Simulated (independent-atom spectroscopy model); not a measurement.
Ba₃CeRu₂O₉: ion backscattering

Material: Ba₃CeRu₂O₉, density 6.528 g/cm³ (from a DFT-relaxed cell). Simulated ion backscattering from a thin film (Rutherford cross sections with L'Ecuyer screening, mean atomic weights, no energy loss or resonances); ideal resolution, and atoms about as light as the ion give no peak.

Conditions: 1 MeV ⁴He ions, scattering angle 160°.

```csv
energy (keV),assignment,relative intensity,kinematic factor,cross section (b/sr)
371,O,5.5,0.3708,0.312
858,Ru,41.3,0.8575,10.5
893,Ba,100.0,0.8931,16.9
895,Ce,35.7,0.8951,18.1
```

Question: How do the shares of the listed intensity compare with the atomic fractions?

Answer: Ba: 54.8 % of the intensity, 20.0 % of the atoms; Ru: 22.6 % of the intensity, 13.3 % of the atoms; Ce: 19.6 % of the intensity, 6.7 % of the atoms; O: 3.0 % of the intensity, 60.0 % of the atoms. The Rutherford cross section grows roughly as Z².
